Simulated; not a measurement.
The start is a relaxed Al2Au cell with one Au and one Al atom exchanged in a cell of 6 atoms. The cell and all atomic positions are relaxed at zero pressure with PBE (plane waves to 420 eV, PAW, scalar-relativistic). First-step values are on the input's coarse k-mesh.

Input (later rounds restart from its end on a renewed k-mesh):
Input:
```yaml
crystal:
  lattice:
    - [0, 6.0604234542, 6.0604234542]
    - [3.0302117271, 0, 3.0302117271]
    - [3.0302117271, 3.0302117271, 0]
  atoms:
    - { symbol: Al, position: [0.125, 0.25, 0.25] }
    - { symbol: Al, position: [0.625, 0.25, 0.25] }
    - { symbol: Al, position: [0.375, 0.75, 0.75] }
    - { symbol: Au, position: [0.875, 0.75, 0.75] }
    - { symbol: Al, position: [0, 0, 0] }
    - { symbol: Au, position: [0.5, 0, 0] }
basis: { ecutwfc: 420, ecutrho_ratio: 4, xc_grid: 2, fft_grid_basis: typed }
kpoints: { mp_grid: { grid: [9, 9, 9] } }
hamiltonian:
  xc: pbe
  dispersion: none
  pseudopotentials: { kind: paw }
scf: { occupations: { method: fermi_dirac, width: 0.05 } }
relax: { f_tol: 0.01, max_steps: 100, cell: { stress_tol: 0.02 } }
output: { forces: true, stress: true }
```

- Largest initial force = 1.64 eV/Å, on Au6 (atoms numbered as listed)
- Volume change = +2.5 %, from 18.55 to 19.02 Å³/atom
- Relative to the parent = It does not go back: it is caught in R3m (No. 160), 0.21 eV/atom above the parent
- Shortest distances (start → end) = The closest pairs of elements (up to four, under 3.6 Å), start → end: Al–Au 2.62 → 2.56 Å; Al–Al 2.62 → 2.67 Å; Au–Au 2.62 → 2.90 Å
- Optimiser moves = 8

Final values are on a 13×13×13 k-mesh of the relaxed cell. No spin polarisation in the result.

The run could not lose the symmetry of its start.

The runs began from a structure in Materials Project; this end point is another cell, not compared with measured phases.
